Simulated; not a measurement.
AgI:
```
CELL_PARAMETERS angstrom
      4.65097     0.00000     0.00000
     -2.32549     4.02786     0.00000
      0.00000     0.00000     7.59617
ATOMIC_POSITIONS crystal
  Ag 0.33333 0.66667 0.00237
  Ag 0.66667 0.33333 0.50237
  I  0.33333 0.66667 0.37753
  I  0.66667 0.33333 0.87753
```

x, y and z are the axes in which the lattice vectors are written.

Q: Give the proper piezoelectric stress tensor with relaxed ions from r²SCAN (plane waves, PAW).

A: In C/m², rows x, y, z, Voigt columns; mesh uncertainty up to 0.00.
```
 0.00   0.00   0.00   0.00  -0.11   0.00
 0.00   0.00   0.00  -0.11   0.00   0.00
-0.13  -0.13   0.23   0.00   0.00   0.00
```

The elastic tensor of the same run (GPa):

```
35.5  26.4  24.1   0.0   0.0   0.0
26.4  35.5  24.1   0.0   0.0   0.0
24.1  24.1  40.3   0.0   0.0   0.0
 0.0   0.0   0.0   4.2   0.0   0.0
 0.0   0.0   0.0   0.0   4.2   0.0
 0.0   0.0   0.0   0.0   0.0   4.5
```

Q: Convert to strain constants d = e·S.

A: In pC/N:
```
  0.0    0.0    0.0    0.0  -26.9    0.0
  0.0    0.0    0.0  -26.9    0.0    0.0
 -8.0   -8.0   15.4    0.0    0.0    0.0
```

Space group P6_3mc (wurtzite). The r²SCAN relaxation kept the symmetry of its start; of distortions, only those at the zone centre were tested. No spin polarisation was allowed. Spin–orbit coupling is left out wherever it is not named.

Potentials: the later of the program's two PAW sets.
